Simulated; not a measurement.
TiS₂ (CdI2 type)

```
CELL_PARAMETERS angstrom
      6.72118     0.00000     0.00000
     -1.68029     2.91036     0.00000
      0.00000     0.00000     5.52244
ATOMIC_POSITIONS crystal
  Ti 0.00000 0.00000 0.00000
  Ti 0.50000 0.00000 0.00000
  S  0.16667 0.66667 0.25857
  S  0.66667 0.66667 0.25857
  S  0.33333 0.33333 0.74143
  S  0.83333 0.33333 0.74143
```

In each cell atom 4 (S, nearest neighbour Ti at 2.409 Å; its periodic images, 3.4 Å or more away, move with it) moves by s·(0.707, 0.707, 0.000) (along Cartesian [110]), the rest being held.

Computed with PBE-D3(BJ) (plane waves to 420 eV, PAW, scalar-relativistic). k mesh 13×13×7 (Γ-centred), Fermi-Dirac smearing 0.05 eV. The energy includes the smearing's −TS. Compression counts positive. With partly filled bands, energies and forces of such displacements shift with the k mesh and the smearing. F∥ is the force on the atom along that direction. F⊥ is the part of the force across the line. At this level the bands of TiS2 touch or barely overlap. TiS2 is run without spin polarisation. TiS2 was relaxed with its symmetry unable to fall. ΔE is measured from the undisplaced structure.

```tsv
s (Å)	ΔE (eV/cell)	P (GPa)	F∥ (eV/Å)	|F⊥| (eV/Å)
-0.240	0.190	0.8	1.527	0.361
-0.192	0.124	0.5	1.248	0.236
-0.144	0.071	0.3	0.957	0.138
-0.096	0.032	0.1	0.654	0.070
-0.048	0.008	0.0	0.336	0.030
0.000	0.000	0.0	0.001	0.003
0.048	0.008	0.0	-0.353	0.046
0.096	0.034	0.1	-0.726	0.126
0.144	0.078	0.3	-1.122	0.247
0.192	0.142	0.6	-1.541	0.415
0.240	0.227	0.9	-1.986	0.634
```

Key numbers:

```
Quantity                                                                                                                                             Result
--------------------------------------------------------  -------------------------------------------------------------------------------------------------
Energy at s = 0.240 Å                                                                                                                          227 meV/cell
Force along the line at s = -0.240 Å                                                                                                              1.53 eV/Å
Symmetry of the curve                                                                                   not even: the positive side lies higher at ±0.240 Å
Shape of the curve                                                                           a single well with its minimum at or next to zero displacement
Force constant k = d²E/ds² at s = 0 (finite differences)                                                                                         7.17 eV/Å²
Harmonic estimate at the end of the scan                  ½ks² = 206 meV/cell against the computed 227 meV/cell, so the well is stiffer than harmonic there
```

The 11 points together took about 30 core-minutes (a rough figure).

(For displaced atoms, the force is minus the slope of the energy, and its curvature is a force constant, which sets phonon frequencies.)
